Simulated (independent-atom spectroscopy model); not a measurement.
Calculated thin-foil intensities (RBEB ionisation, xraylib yields and rates) for an ideal detector. Only a fixed set of main lines is modelled (Kα, Kβ; from Sc Lℓ, Lη, Lα, Lβ1-4,6,15, Lγ1-3; from Gd Mα and Mβ, which are rough), and Siegbahn partners within 80 eV are merged at their weighted mean. Lines under 0.5 % are left out. Conditions: 200 keV beam, spectrum up to 20 keV.

Question: Every element of the compound shows at least one peak. Which elements are present, and in what ratio?

| energy (keV) | relative intensity |
| --- | --- |
| 0.615 | 2.0 |
| 0.628 | 0.52 |
| 0.677 | 100.0 |
| 0.704 | 18.4 |
| 0.718 | 5.2 |
| 0.792 | 1.0 |
| 1.041 | 34.8 |
| 1.254 | 18.9 |
| 6.400 | 25.0 |
| 7.058 | 3.4 |

In this model the signal per atom, relative to the largest, is 1.00 for the peak at 6.400, 0.572 for the peak at 0.677, 0.696 for the peak at 1.041, 0.755 for the peak at 1.254.

Answer: Na₂MgFeF₇. Assignments: 0.615 Fe Lℓ, 0.628 Fe Lη, 0.677 F Kα1,2, 0.704 Fe Lα1,2, 0.718 Fe Lβ1, 0.792 Fe Lβ3,4, 1.041 Na Kα1,2, 1.254 Mg Kα1,2, 6.400 Fe Kα1,2, 7.058 Fe Kβ1,3. Intensity over signal per atom gives Fe 25.0/1.00 ≈ 25, F 100.0/0.572 ≈ 170, Na 34.8/0.696 ≈ 50, Mg 18.9/0.755 ≈ 25, in the ratio 1 : 7 : 2 : 1.
